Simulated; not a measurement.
Input for the program (plane-wave DFT, PAW):

```yaml
crystal:
  lattice:
    - [0.0, 3.39671096, 3.39671096]
    - [3.39671096, 0.0, 3.39671096]
    - [3.39671096, 3.39671096, 0.0]
  atoms:
    - { symbol: Li, position: [0.0, 0.0, 0.0] }
    - { symbol: Cd, position: [0.3305823643, 0.2138459082, 0.1865489138] }
    - { symbol: Cd, position: [0.75, 0.75, 0.75] }
    - { symbol: Cd, position: [0.5, 0.5, 0.5] }
basis:
  ecutwfc: 420
kpoints:
  mp_grid: { grid: [10, 10, 10] }
hamiltonian:
  xc: pbe
scf:
  occupations: { method: gaussian, width: 0.1 }
output:
  forces: true
  stress: true
  eigenvalues: true
```

It can be run as
```bash
dft run input.yaml --threads 1 --pin off --backend cpu --events-out ev --progress --plain --runs-dir out  # memory cap (--max-ram) not shown
```

Method: DFT PBE, scalar-relativistic, plane waves, PAW.

From the run's log, abridged (iterations and final results):

```
SCF iter   1: F=—  HF=-24968.515390 eV  |F-HF|=—  |Δ(HF+E_count)|=         —  Δρ=1.42e-3  dr2=2.18e-3  ethr=1.77e-3  ⟨swp⟩=6.3  Hψ=69572  notcnv=0  defer=10
SCF iter   2: F=—  HF=-24968.515838 eV  |F-HF|=—  |Δ(HF+E_count)|=   4.47e-4  Δρ=7.82e-4  dr2=7.82e-4  ethr=3.45e-6  ⟨swp⟩=2.0  Hψ=31558  notcnv=0  defer=13
SCF iter   3: F=—  HF=-24968.515732 eV  |F-HF|=—  |Δ(HF+E_count)|=   1.06e-4  Δρ=2.88e-4  dr2=1.32e-4  ethr=1.24e-6  ⟨swp⟩=2.5  Hψ=23841  notcnv=0  defer=13
SCF iter   4: F=—  HF=-24968.515704 eV  |F-HF|=—  |Δ(HF+E_count)|=   2.80e-5  Δρ=9.53e-5  dr2=1.46e-5  ethr=2.09e-7  ⟨swp⟩=2.1  Hψ=22688  notcnv=0  defer=13
SCF iter   5: F=—  HF=-24968.515706 eV  |F-HF|=—  |Δ(HF+E_count)|=   2.01e-6  Δρ=3.78e-5  dr2=1.62e-6  ethr=2.32e-8  ⟨swp⟩=2.5  Hψ=29439  notcnv=0  defer=13
SCF iter   6: F=—  HF=-24968.515705 eV  |F-HF|=—  |Δ(HF+E_count)|=   4.46e-7  Δρ=1.18e-5  dr2=1.40e-7  ethr=2.57e-9  ⟨swp⟩=2.0  Hψ=28274  notcnv=0  defer=13
SCF iter   7: F=-24968.515705 eV  HF=-24968.515705 eV  |F-HF|=7.39e-9  |Δ(HF+E_count)|=   3.28e-8  Δρ=4.57e-6  dr2=1.75e-8  ethr=1.59e-10  ⟨swp⟩=7.4  Hψ=70799  notcnv=0
SCF 1 converged in 7 iterations: F = -24968.515705 eV  dr2 = 1.75e-8
SCF converged after 7 iterations
Free energy (F): -24968.515705 eV
Harris-Foulkes:  -24968.515705 eV  (|F-HF|=7.39e-9)
Internal energy: -24968.509707 eV  (E = F + TS)
E sigma→0 (E₀):  -24968.512706 eV
Entropy (-TS):   -0.005998 eV (-1.500 meV/atom)
Fermi energy:    12.568795 eV
--- Per-component energies (eV) ---
  E_band       = -1367.120168
  E_kinetic    = 1537.324381
  E_local      = -9944.479082  (includes V_loc(G=0)·N_el)
  E_nonlocal   = 61.570755
  E_hartree    = 4642.617707
  E_xc         = -543.566016
  E_vxc        = -682.368837  (∫ρ·V_xc dr)
  E_paw        = -12265.332844  (= ΣΔE_a)
  E_vpaw       = -1624.412208  (= ΣTr[D̂ρ^β])
  E_aug_tail   = 0.000054  (compensation charges beyond the density's cutoff)
  E_ewald      = -8456.644662
  E_smearing   = -0.005998  (= −TS)
--- Forces (eV/Å), atoms counted from 1 ---
  atom   1  Li    -0.28425080     0.17843759     0.18735515
  atom   2  Cd     1.07508156     0.03072359    -0.47372774
  atom   3  Cd    -0.19214466     0.02044256     0.04617207
  atom   4  Cd    -0.59870435    -0.22959305     0.24021465
--- Stress (GPa, compression-positive) ---
        3.247219       0.332556      -0.642193
        0.332556       3.612885      -1.158124
       -0.642193      -1.158124       3.442165
  P = ⅓ Tr σ = 3.4341 GPa (34.341 kbar)
--- Band table (eV; the first three rows and the last of 504) ---
  k-point 0: bands = ["-90.5293", "-90.4978", "-90.4550", "-51.6059", "-51.5847", "-51.5709", "-51.5397", "-51.5372", "-51.5316", "-51.4992", "-51.4973", "-51.4951", "-34.2083", "2.8806", "2.8865", "3.0482", "3.2146", "3.2516", "3.2611", "3.3060", "3.3313", "3.9632", "4.0389", "4.0579", "4.0926", "4.1030", "4.1223", "4.1441", "4.2793", "14.6464", "14.7076", "14.7916", "14.8896", "15.7000", "15.7159", "15.8247", "16.5851", "16.8867"]
  k-point 1: bands = ["-90.5292", "-90.4978", "-90.4550", "-51.6053", "-51.5847", "-51.5715", "-51.5404", "-51.5364", "-51.5316", "-51.4993", "-51.4972", "-51.4953", "-34.2083", "2.8836", "2.9043", "2.9898", "3.1584", "3.2017", "3.3294", "3.3640", "3.4261", "3.9267", "3.9996", "4.0462", "4.0684", "4.1140", "4.1342", "4.1706", "4.3706", "13.1204", "14.4553", "14.4833", "14.8601", "16.0478", "16.2182", "16.3182", "16.6890", "16.7762"]
  k-point 2: bands = ["-90.5291", "-90.4979", "-90.4550", "-51.6037", "-51.5845", "-51.5731", "-51.5416", "-51.5351", "-51.5316", "-51.4996", "-51.4970", "-51.4956", "-34.2083", "2.8481", "2.9318", "2.9789", "3.1180", "3.1430", "3.4117", "3.4436", "3.5746", "3.8345", "3.9247", "4.0141", "4.0474", "4.0767", "4.1540", "4.2335", "4.6768", "11.3574", "13.9825", "14.1135", "14.6033", "15.8676", "16.1745", "16.2630", "17.2442", "17.2944"]
  k-point 503: bands = ["-90.5291", "-90.4978", "-90.4551", "-51.6070", "-51.5854", "-51.5686", "-51.5418", "-51.5356", "-51.5311", "-51.4996", "-51.4977", "-51.4951", "-34.2082", "2.9227", "3.0228", "3.0778", "3.1651", "3.3265", "3.4298", "3.4775", "3.5804", "3.6118", "3.7190", "3.8325", "3.8953", "4.0721", "4.1825", "4.2741", "6.7241", "7.5227", "13.3410", "14.0286", "14.3460", "14.4867", "15.1243", "15.9722", "20.4726", "20.7577"]
```

The calculation finished and met its thresholds.

Cost: the PBE single point behind this (4 atoms in its input) took 3.8 min on one thread (processor not recorded). The program was a development build.
